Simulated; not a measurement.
## KSO$_{2}$F: vacancy hop by nudged elastic band

Run with:

```bash
dft run input.yaml --threads 4 --pin off --max-ram 8192MiB --backend cpu --events-out ev --progress --plain --runs-dir out
```

input.yaml:

```yaml
crystal:
  lattice:
    - [6.977849, 0.0, 0.0]
    - [0.0, 5.675892, 0.0]
    - [-2.843478, 0.0, 8.89372]
  atoms:
    - { symbol: O, position: [0.68795119, 0.03674467, 0.17390597] }
    - { symbol: O, position: [0.31707244, 0.54041055, 0.33670689] }
    - { symbol: O, position: [0.3070162, 0.97072086, 0.33305269] }
    - { symbol: O, position: [0.69138881, 0.46308925, 0.16596396] }
    - { symbol: K, position: [0.28953462, 0.24538332, 0.07708018] }
    - { symbol: K, position: [0.71117072, 0.75002356, 0.4255574] }
    - { symbol: F, position: [0.88237266, 0.24927012, 0.39137788] }
    - { symbol: S, position: [0.8257296, 0.25296103, 0.20907727] }
    - { symbol: S, position: [0.17352029, 0.7495627, 0.28663776] }
    - { symbol: O, position: [0.69369214, 0.035402, 0.6660831] }
    - { symbol: O, position: [0.31198499, 0.5271864, 0.83462931] }
    - { symbol: O, position: [0.31545723, 0.96058775, 0.84056504] }
    - { symbol: O, position: [0.690626, 0.46348158, 0.66348183] }
    - { symbol: K, position: [0.28912727, 0.25071413, 0.57574132] }
    - { symbol: K, position: [0.71261767, 0.75040973, 0.92614349] }
    - { symbol: F, position: [0.89006235, 0.25091892, 0.8937468] }
    - { symbol: F, position: [0.11565309, 0.75326901, 0.60915925] }
    - { symbol: S, position: [0.8276166, 0.25034537, 0.71239525] }
    - { symbol: S, position: [0.17100839, 0.74317852, 0.78606672] }
kpoints:
  mp_grid: { grid: [2, 3, 2] }
magnetization:
  spin_polarized: false
scf:
  occupations: { method: cold, width: 0.15 }
hamiltonian:
  pseudopotentials: { kind: paw }
  xc: pbe
basis:
  ecutwfc: 420
neb:
  images: 3
  relax_end_points: true
  climbing: true
  f_tol: 0.05
  max_iterations: 40
  order_check: false
  final_atoms:
    - { symbol: O, position: [0.68795119, 0.03674467, 0.17390597] }
    - { symbol: O, position: [0.31707244, 0.54041055, 0.33670689] }
    - { symbol: O, position: [0.3070162, 0.97072086, 0.33305269] }
    - { symbol: O, position: [0.69138881, 0.46308925, 0.16596396] }
    - { symbol: K, position: [0.28953462, 0.24538332, 0.07708018] }
    - { symbol: K, position: [0.71117072, 0.75002356, 0.4255574] }
    - { symbol: F, position: [0.88237266, 0.24927012, 0.39137788] }
    - { symbol: S, position: [0.8257296, 0.25296103, 0.20907727] }
    - { symbol: S, position: [0.17352029, 0.7495627, 0.28663776] }
    - { symbol: O, position: [0.69369214, 0.035402, 0.6660831] }
    - { symbol: O, position: [0.31198499, 0.5271864, 0.83462931] }
    - { symbol: O, position: [0.31545723, 0.96058775, 0.84056504] }
    - { symbol: O, position: [0.690626, 0.46348158, 0.66348183] }
    - { symbol: K, position: [0.28912727, 0.25071413, 0.57574132] }
    - { symbol: K, position: [0.71261767, 0.75040973, 0.92614349] }
    - { symbol: F, position: [1.1169808, 0.74852819, 1.10860873] }
    - { symbol: F, position: [0.11565309, 0.75326901, 0.60915925] }
    - { symbol: S, position: [0.8276166, 0.25034537, 0.71239525] }
    - { symbol: S, position: [0.17100839, 0.74317852, 0.78606672] }
```

Origin of the cell: a database entry, scaled a little.

The cell is 1×1×2 cells of KSO2F with one F taken out; atom 16 (F) hops into the empty site, 3.55 Å away before the end points are relaxed. All atoms were shaken by about 0.02 Å first.

Output (shortened):

```
Warning: neb: disabling space-group detection — the band's intermediate images generally break the endpoint symmetry, so no spatial operation reduces the k-mesh or symmetrises the density, ex […]
Pseudopotentials: kind: paw
Pseudopotential: O, paw, valence charge 6, recommended cutoff 420 eV (normal), O.paw
Pseudopotential: K, paw, valence charge 9, recommended cutoff 420 eV (normal), K.paw
Pseudopotential: F, paw, valence charge 7, recommended cutoff 420 eV (normal), F.paw
Pseudopotential: S, paw, valence charge 6, recommended cutoff 420 eV (normal), S.paw
Functional definition: PBE
  exchange = pbe_x(kappa = kappa, mu = beta*pi^2/3)
  correlation = pbe_c(beta = beta)
parallel-image band execution: 3 concurrent image workers
NEB image 0
Crystal: 19 atoms, lattice volume = 352.240 Å³
[… 12 lines left out …]
Initial density: superposition of atomic densities (neutral atoms: chi_scale 0, normalization atom), corrected by the library's trained network
Functional: x = pbe(κ = 0.804, μ = 0.219515), c = pbe(β = 0.066725)
SCF iter   1: F=—  HF=-16726.732347 eV  Δρ=3.14e-3  dr2=6.39e-2
SCF iter   2: F=—  HF=-16726.719516 eV  S|Δr|=    0.00e0  Δρ=2.51e-3  dr2=3.14e-2  defer=25
SCF iter   3: F=—  HF=-16726.719884 eV  S|Δr|=    0.00e0  Δρ=3.11e-3  dr2=3.91e-2  defer=25
[… 15 lines left out …]
SCF iter  19: F=—  HF=-16726.713406 eV  S|Δr|=    0.00e0  Δρ=6.84e-6  dr2=1.87e-7  defer=29
SCF iter  20: F=—  HF=-16726.713406 eV  S|Δr|=    0.00e0  Δρ=5.59e-6  dr2=1.20e-7  defer=29
SCF iter  21: F=-16726.713406 eV  HF=-16726.713406 eV  S|Δr|=    0.00e0  Δρ=4.81e-6  dr2=8.84e-8
NEB iter   1: max|band force component| = 7.202e-1 eV/Å  barrier→ = 0.9016 eV  barrier← = 0.9016 eV  Δτ_max = 0.2000 Å  (106 SCF iters)
NEB iter   2: max|band force component| = 6.573e-1 eV/Å  barrier→ = 0.8140 eV  barrier← = 0.8140 eV  Δτ_max = 0.2000 Å  (64 SCF iters)
NEB iter   3: max|band force component| = 7.884e-1 eV/Å  barrier→ = 0.8462 eV  barrier← = 0.8462 eV  Δτ_max = 0.1084 Å  (66 SCF iters)
NEB iter   4: max|band force component| = 1.654e0 eV/Å  barrier→ = 1.2501 eV  barrier← = 1.2501 eV  Δτ_max = 0.0504 Å  (62 SCF iters)
NEB iter   5: max|band force component| = 5.135e-1 eV/Å  barrier→ = 0.8830 eV  barrier← = 0.8830 eV  Δτ_max = 0.1002 Å  (58 SCF iters)
NEB iter   6: max|band force component| = 2.404e-1 eV/Å  barrier→ = 0.7155 eV  barrier← = 0.7155 eV  CI = image 2  Δτ_max = 0.1192 Å  (59 SCF iters)
NEB iter   7: max|band force component| = 2.072e-1 eV/Å  barrier→ = 0.6988 eV  barrier← = 0.6988 eV  CI = image 2  Δτ_max = 0.0886 Å  (58 SCF iters)
NEB iter   8: max|band force component| = 2.497e-1 eV/Å  barrier→ = 0.6963 eV  barrier← = 0.6963 eV  CI = image 2  Δτ_max = 0.0450 Å  (56 SCF iters)
NEB iter   9: max|band force component| = 2.017e-1 eV/Å  barrier→ = 0.6893 eV  barrier← = 0.6893 eV  CI = image 2  Δτ_max = 0.0319 Å  (47 SCF iters)
NEB iter  10: max|band force component| = 7.706e-2 eV/Å  barrier→ = 0.6840 eV  barrier← = 0.6840 eV  CI = image 2  Δτ_max = 0.0369 Å  (41 SCF iters)
NEB iter  11: max|band force component| = 5.328e-2 eV/Å  barrier→ = 0.6835 eV  barrier← = 0.6835 eV  CI = image 2  Δτ_max = 0.0331 Å  (42 SCF iters)
NEB iter  12: max|band force component| = 6.563e-2 eV/Å  barrier→ = 0.6826 eV  barrier← = 0.6826 eV  CI = image 2  Δτ_max = 0.0165 Å  (46 SCF iters)
NEB iter  13: max|band force component| = 3.776e-2 eV/Å  barrier→ = 0.6819 eV  barrier← = 0.6819 eV  CI = image 2  Δτ_max = 0.0000 Å  (42 SCF iters)
--- NEB band (5 images, 13 band iterations, 747 SCF iterations, 395 more in tests of the images' electronic states and relaxations of end points) ---
  forward barrier  = 0.681863 eV
  backward barrier = 0.681867 eV
  lagrangian_above_aufbau_ev (what the smearing adds, to first order; not taken off the barriers): saddle image -0.033014 eV, end points -0.027909 and -0.027713 eV
  climbing image's point = of an order that was not read
  energies are F+E_penalty+E_count in eV, relative to image 0
  image     s (Å)  Δ vs image 0  max|band force component| (eV/Å)
      0    0.0000      0.000000                                 —
      1    1.0618      0.140384                          2.075e-2
  *   2    2.1241      0.681863                          3.776e-2
      3    3.1995      0.136501                          2.239e-2
      4    4.2751     -0.000004                                 —
```

The converged band:

```tsv
image	path over all atoms (Å)	ΔF (eV)	F x	y	z (Å)
0	0.00	0.000	3.64	1.44	8.10
1	1.06	0.140	3.79	2.11	8.28
2	2.12	0.682	4.14	2.83	8.90
3	3.20	0.137	4.49	3.57	9.53
4	4.28	0.000	4.64	4.26	9.70
```

Highest image (2), forces in eV/Å:

```xyz
19
Lattice="6.978 0.000 0.000 0.000 5.676 0.000 -2.843 0.000 8.894" Properties=species:S:1:pos:R:3:forces:R:3 pbc="T T T" image=2
O     4.613    0.306    1.426    0.006    0.013   -0.012
O     1.299    2.895    2.995    0.014    0.031   -0.003
O     1.209    5.351    2.633    0.022   -0.013    0.014
O     4.287    2.717    1.663   -0.005    0.007   -0.011
K     1.959    1.423    0.638   -0.003   -0.003    0.006
K     3.779    4.399    3.825    0.000    0.003    0.005
F     4.876    1.351    3.743    0.003    0.000    0.030
S     5.206    1.578    1.917   -0.001   -0.019   -0.010
S     0.481    4.044    2.497   -0.034   -0.013   -0.010
O     2.932    0.320    6.276   -0.010    0.021   -0.012
O    -0.145    2.955    7.245    0.004   -0.006    0.011
O    -0.470    5.367    7.480   -0.006   -0.014    0.012
O     2.844    2.776    5.914   -0.003   -0.038    0.005
K     0.364    1.273    5.084    0.000   -0.004   -0.006
K     2.183    4.249    8.269    0.004    0.003   -0.006
F     4.137    2.834    8.899    0.001   -0.003   -0.002
F    -0.733    4.319    5.164   -0.003    0.000   -0.029
S     3.664    1.627    6.410    0.009    0.014    0.007
S    -1.064    4.094    6.990    0.002    0.020    0.011
```

Barrier of this path: 0.68 eV forwards, 0.68 eV backwards, after 13 band iterations.

Caveats: no moments, though an odd count or open d shells may carry them; the k mesh is coarse if the cell is a metal; a small cell with a neutral vacancy and no spin, whose shape can make like sites unlike; the cell is held at a rescaled volume, and strain moves barriers; the hop was drawn among near neighbours and need not be the easiest path; few images and a loose tolerance, and neither the top nor the ends were tested for their order.

Time: 9.4 min on 4 threads of Arm Neoverse V2, on a shared host, peak memory 1.6 GiB, from the program's own first density.
